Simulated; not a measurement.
Cd$_{3}$As$_{2}$ (space group Pn-3m)

```
CELL_PARAMETERS angstrom
      6.25570     0.00000     0.00000
      0.00000     6.25570     0.00000
      0.00000     0.00000     6.25570
ATOMIC_POSITIONS crystal
  Cd 0.50000 0.00000 0.50000
  Cd 0.50000 0.00000 0.00000
  Cd 0.50000 0.50000 0.00000
  Cd 0.00000 0.50000 0.00000
  Cd 0.00000 0.50000 0.50000
  Cd 0.00000 0.00000 0.50000
  As 0.25000 0.75000 0.75000
  As 0.75000 0.75000 0.25000
  As 0.75000 0.25000 0.75000
  As 0.25000 0.25000 0.25000
```

The slice is a {100} plane (indices of the conventional cell) through the point (0.000, 0.000, 0.500) (fractional), spanned by u = [100] and v = [010] in vectors of this cell: u (6.26 Å) and v (6.26 Å, at 90° to u). It covers one period; positions are fractions (u, v).

Method: LDA (plane waves to 420 eV, PAW, scalar-relativistic). k mesh 8×8×8. Inside the PAW spheres the values are not all-electron values, and peaks at nuclei hang on which shells count as valence. At this level the bands of Cd3As2 in this cubic structure overlap by about 0.26 eV, so it comes out metallic. Cd3As2 was relaxed with its symmetry unable to fall. This structure of Cd3As2 comes from the Materials Project and wasn't matched to a measured cell, so whether it has been observed is unchecked.

Task: Predict the map of the electron localisation function (ELF) on the slice.

Result: 
| v \ u | 0.00 | 0.10 | 0.20 | 0.30 | 0.40 | 0.50 | 0.60 | 0.70 | 0.80 | 0.90 |
|---|---|---|---|---|---|---|---|---|---|---|
| 0.90 | 0.49 | 0.31 | 0.18 | 0.19 | 0.31 | 0.49 | 0.31 | 0.19 | 0.18 | 0.31 |
| 0.80 | 0.16 | 0.18 | 0.27 | 0.32 | 0.20 | 0.17 | 0.20 | 0.32 | 0.27 | 0.18 |
| 0.70 | 0.16 | 0.19 | 0.32 | 0.40 | 0.21 | 0.11 | 0.21 | 0.40 | 0.32 | 0.19 |
| 0.60 | 0.49 | 0.31 | 0.20 | 0.21 | 0.08 | 0.03 | 0.08 | 0.21 | 0.20 | 0.31 |
| 0.50 | x | 0.49 | 0.17 | 0.11 | 0.03 | 0.01 | 0.03 | 0.11 | 0.17 | 0.49 |
| 0.40 | 0.49 | 0.31 | 0.20 | 0.21 | 0.08 | 0.03 | 0.08 | 0.21 | 0.20 | 0.31 |
| 0.30 | 0.16 | 0.19 | 0.32 | 0.40 | 0.21 | 0.11 | 0.21 | 0.40 | 0.32 | 0.19 |
| 0.20 | 0.16 | 0.18 | 0.27 | 0.32 | 0.20 | 0.17 | 0.20 | 0.32 | 0.27 | 0.18 |
| 0.10 | 0.49 | 0.31 | 0.18 | 0.19 | 0.31 | 0.49 | 0.31 | 0.19 | 0.18 | 0.31 |
| 0.00 | x | 0.49 | 0.16 | 0.16 | 0.49 | x | 0.49 | 0.16 | 0.16 | 0.49 |

Values: electron localisation function (ELF). Points within 0.5 Å of a nucleus are blanked (x), as the pseudised field means little there.
